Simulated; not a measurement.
A generated cell, not matched to a known phase here, of NaSb: Pm-3m (No. 221), cP2, CsCl type; a = 3.7262 Å, b = 3.7262 Å, c = 3.7262 Å, α = 90.00°, β = 90.00°, γ = 90.00°; Na 1a (0.000, 0.000, 0.000); Sb 1b (0.500, 0.500, 0.500). The numbers are results of r2SCAN (plane waves to 500 eV, PAW, scalar-relativistic), not measurements. Element references, the lowest calculated here: Na (P6₃/mmc, not the ambient form), Sb (R-3m).

Total energies (eV/atom, σ → 0; comparable only within this code, potentials and settings):

```json
[
 {"phase": "NaSb (Pm-3m)", "E (eV/atom)": "-3994.137"},
 {"phase": "Na (P6₃/mmc)", "E (eV/atom)": "-1488.615"},
 {"phase": "Sb (R-3m)", "E (eV/atom)": "-6499.126"}
]
```

### Question
What is the formation energy of this Pm-3m form of NaSb from the elements?

### Answer
E_f = -3994.137 − [1 × (-1488.615) + 1 × (-6499.126)] / 2 = -0.27 eV/atom (-0.5 eV per formula unit).

A lower structure of this composition may exist.

Static energies, no anion corrections, no zero-point energy. Values are rounded to 0.01 eV/atom. Not shown to be the ambient phase of their composition (a lower form may be missing, and a cell relaxed within its start's symmetry can be a saddle point): NaSb (Pm-3m). Spin-orbit coupling is missing from these energies, which matters for elements this heavy. The compounds carry no spin polarisation.
